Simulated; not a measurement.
Input:

SrO (rock salt, Fm-3m), a = b = c = 5.1598 Å, α = β = γ = 90.00°; the cell used has 2 atoms.

This is the r²SCAN-relaxed structure.

Q: All from DFT-r²SCAN with PAW potentials, unless another level is named. Give the static dielectric constant ε0 (ions relaxed, cell fixed).

A: 17.0.

Q: And the Born charges (a third of the trace)?

A: Sr +2.41, O -2.41 e.

Q: What about the electronic dielectric constant ε∞ (DFPT)?

A: 3.52.

Q: What about the Bader charges?

A: Sr +1.53, O -1.53 e.

The cell was relaxed with r²SCAN under the symmetry of its start; phonons on a q-mesh show no instability. Scalar-relativistic: spin–orbit coupling is off unless named, which matters more the heavier the elements.

Potentials: the later of the program's two PAW sets.
